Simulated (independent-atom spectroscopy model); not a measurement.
# In₂Ge₂O₇: photoelectron survey

Material: In₂Ge₂O₇, density 5.858 g/cm³ (from a cell in the Crystallography Open Database). Peak areas are calculated for a homogeneous solid (computed cross sections, dipole angular factors, TPP-2M paths, tabulated binding energies of the elements, no chemical shifts). The TPP-2M gap parameter is set to 0, which shortens the paths if the solid is an insulator. At this photon energy non-dipole terms are ignored and TPP-2M is extrapolated. Listed are full shells bound by more than 14 eV, with kinetic energy above 150 eV and area above 1 % of the strongest (a doublet is listed only if both partners pass the cuts on binding and kinetic energy, and then whole if its stronger partner passes 1 %); Auger lines and the 2s levels of N, O and F are left out, and shallow levels are bands in real solids.

Conditions: photon energy 9251.7 eV, 54.7° between source and analyser.

Peaks as binding energy (eV) (assignment, relative intensity): 73.5 (In 4p, 6.6), 120.8 (Ge 3p3/2, 2.7), 122.9 (In 4s, 4.1), 124.9 (Ge 3p1/2, 1.5), 180.1 (Ge 3s, 5.0), 443.9 (In 3d5/2, 5.0), 451.4 (In 3d3/2, 3.6), 532.0 (O 1s, 8.4), 665.3 (In 3p3/2, 22.8), 703.2 (In 3p1/2, 13.2), 827.2 (In 3s, 19.2), 1217.0 (Ge 2p3/2, 18.1), 1248.1 (Ge 2p1/2, 10.0), 1414.6 (Ge 2s, 29.3), 3730.0 (In 2p3/2, 100.0), 3938.0 (In 2p1/2, 56.6), 4238.0 (In 2s, 62.6).

Question: How do the shares of the listed intensity compare with the atomic fractions?

Answer: In: 79.7 % of the intensity, 18.2 % of the atoms; Ge: 18.1 % of the intensity, 18.2 % of the atoms; O: 2.3 % of the intensity, 63.6 % of the atoms. Subshell cross sections and mean free paths differ from peak to peak.
